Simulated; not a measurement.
AlGa2N3 and its competing phases

These are results of DFT PBE, scalar-relativistic, plane waves, PAW, not measurements. Settings: cutoff 420 eV, Γ-centred meshes spaced at most about 0.3 Å⁻¹ (2π included), Gaussian smearing. No spin polarisation.

Energies over the elements count from the elements' standard structures at the same level (N₂ as a molecule), with no fitted energy shifts.

Temperature and zero-point effects are left out.

The competitors are the elements and 8 reference phases of this chemical system (from databases or known types: Al2GaN3, Al3Ga, Al3GaN4, AlGa3, AlGa3N4, AlGaN2, AlN, GaN), relaxed at the same level; other known phases may be missing.

The candidate was reached from: Al and Ga ordered on rock salt sites.

```
Al Ga N
1.0
    -1.48610    1.48610    6.32112
     1.48610   -1.48610    6.32112
     1.48610    1.48610   -6.32112
Al Ga N
1 2 3
Direct
  0.00000 0.00000 0.00000
  0.66578 0.66578 0.00000
  0.33422 0.33422 0.00000
  0.16334 0.16334 0.00000
  0.83666 0.83666 0.00000
  0.50000 0.50000 0.00000
```

**Question.** Is it stable, and against what?

**Answer.** Not stable. Its formation energy is -0.348 eV/atom. The lowest competing mixture at this composition is this:

```csv
phase,space group,source,share of atoms,ΔE_f (eV/atom)
AlN,P6_3mc (No. 186),COD,0.3333,-1.368
GaN,P6_3mc (No. 186),Materials Project,0.6667,-0.443
```

The mixture lies at -0.751 eV/atom, and the candidate lies 0.40 eV/atom above it. The candidate matches no cell in the subsets of the Crystallography Open Database and the Materials Project at hand. The margin is far too high for a likely synthesis.
